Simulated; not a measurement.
In PBE (plane waves, PAW), Cu2WSe4 in the tetragonal phase (I-42m; Cu on 4c, W on 2a, Se on 8i) relaxes to a = 5.604 Å, c = 12.140 Å. Cu has 4 nearest neighbours from 2.44 Å (tetrahedral); W has 4 nearest neighbours from 2.38 Å (tetrahedral); Se has 3 nearest neighbours from 2.38 Å (trigonal pyramidal). Against the elements it lies at -0.34 eV/atom, with no fitted shifts.

The Kohn–Sham gap is 1.24 eV (indirect). The valence maximum lies on the X–P line, 4 % of the way from X and the conduction minimum at Γ.

The first step of the workflow began from a Materials Project structure, measured or hypothetical; the Crystallography Open Database copy checked does not list it. Whether it is the stable phase at ambient conditions was not checked. The PBE relaxation kept the symmetry of its start; whether a distortion lowers the energy is not shown. The run is not spin-polarised. A crystal of weakly bound layers computed without a dispersion correction: the cell and the soft elastic constants depend strongly on that. The references are the lowest solids computed at this level, not always the standard phases. Scalar-relativistic: spin–orbit coupling is off unless named, which matters more the heavier the elements.

Potentials: the later of the program's two PAW sets.
